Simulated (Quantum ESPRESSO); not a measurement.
## Quadrupole interaction in NaSO$_{3}$F (changed cell)

```
CELL_PARAMETERS angstrom
      5.51257     0.00000     0.00000
     -2.75628     4.77402     0.00000
      0.00000     0.00000     6.92874
ATOMIC_POSITIONS crystal
  Na 0.00000 0.00000 0.50000
  Na 0.00000 0.00000 0.00000
  S  0.33333 0.66667 0.27976
  S  0.66667 0.33333 0.72024
  O  0.18435 0.81565 0.23559
  O  0.81565 0.18435 0.76441
  O  0.18435 0.36871 0.23559
  O  0.81565 0.63129 0.76441
  O  0.63129 0.81565 0.23559
  O  0.36871 0.18435 0.76441
  F  0.33333 0.66667 0.51574
  F  0.66667 0.33333 0.48426
```
The cell was made here from a computed Materials Project entry: strained by +2 % along the unique axis and by -1 % across it, atoms relaxed (PBE without dispersion, pw.x of a modified build of Quantum ESPRESSO, symmetry kept). The parent is NaSO3F in P-3m1; whether this form has been observed was not checked. Stability against distortions was not tested.

Convention: |Vzz| is the largest principal value, η_Q = (Vxx − Vyy)/Vzz, |C_Q| = |eQVzz/h|. Cores are frozen. Against all-electron runs on small test molecules, this scheme's |Vzz| missed by −3 % on S, −2 to +6 % on O, −6 to +4 % (−29 % in KF) on F. Na had no test against all-electron runs. The structure is static (0 K, no zero-point motion).

Quadrupole moments taken as inputs (sizes, barn, from the tables of PySCF and pymatgen): ²³Na 0.104, ³³S 0.0678, ¹⁷O 0.0256.

Question: What do the calculations give at each independent site (field gradients by the PAW reconstruction of the field gradient on a scalar-relativistic PBE ground state (Quantum ESPRESSO, JTH datasets), 30 Ha, k-mesh 5×5×4 through Γ)?

Answer: 
| site | site symmetry | Vzz (a.u.) | η_Q | ∣C_Q∣ (MHz) |
|---|---|---|---|---|
| Na1 (atom 1) | -3m | -0.073 | 0.00 | 1.79 (²³Na) |
| Na2 (atom 2) | -3m | -0.035 | 0.00 | 0.86 (²³Na) |
| S (atoms 3, 4) | 3m | 1.027 | 0.00 | 16.4 (³³S) |
| O (atoms 5, 6, 7, 8, 9, 10) | m | 1.377 | 0.36 | 8.28 (¹⁷O) |
| F (atoms 11, 12) | 3m | 2.426 | 0.00 | – |
